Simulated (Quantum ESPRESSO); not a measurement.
Field gradients of K$_{2}$TiCl$_{6}$ from PBE PAW (JTH datasets; density from pw.x of a modified build of Quantum ESPRESSO, gradients reconstructed from it by a script), 25 Ha, k-mesh 4×4×4 through Γ:

```xyz
9
Lattice="0.0000 4.9536 4.8064 4.9536 0.0000 4.8064 4.9536 4.9536 0.0000" Properties=species:S:1:pos:R:3 pbc="T T T"
K      2.4768     2.4768     2.4032
K      7.4303     7.4303     7.2096
Ti     0.0000     0.0000     0.0000
Cl     4.9536     7.5500     4.8064
Cl     4.9536     2.3571     4.8064
Cl     2.3571     4.9536     4.8064
Cl     7.5500     4.9536     4.8064
Cl     4.9536     4.9536     7.2724
Cl     4.9536     4.9536     2.3405
```
The cell was made here from a computed Materials Project entry: strained by -2 % along the cube axis and by +1 % across it, atoms relaxed (PBE without dispersion, pw.x of Quantum ESPRESSO, symmetry kept). The parent is K2TiCl6 in Fm-3m; whether this form has been observed was not checked. Stability against distortions was not tested. The run has no spin polarisation.

Vzz is the sum of three terms, each taken along its main axis: the smooth valence density, the ions (nucleus and frozen core) with the augmentation charges of all other spheres, and the all-electron minus smooth density in the atom's own sphere. The split hangs on the datasets.  Cores are frozen. Against all-electron runs on small test molecules, this scheme's |Vzz| missed by −3 to −9 % on Cl. Ti had no test against all-electron runs.

```tsv
site	smooth valence density	ions and other spheres	own sphere	Vzz (a.u.)
Ti (atom 3)	-0.009	0.007	(withheld)	(withheld)
Cl1 (atoms 4, 5, 6, 7)	-0.092	0.144	(withheld)	(withheld)
Cl2 (atoms 8, 9)	-0.100	0.149	(withheld)	(withheld)
```

Problem. Some entries are withheld; supply them.

Solution. 
- Ti (atom 3), own sphere: -0.070
- Ti (atom 3), Vzz (a.u.): -0.073
- Cl1 (atoms 4, 5, 6, 7), own sphere: 0.669
- Cl1 (atoms 4, 5, 6, 7), Vzz (a.u.): 0.721
- Cl2 (atoms 8, 9), own sphere: 0.639
- Cl2 (atoms 8, 9), Vzz (a.u.): 0.688
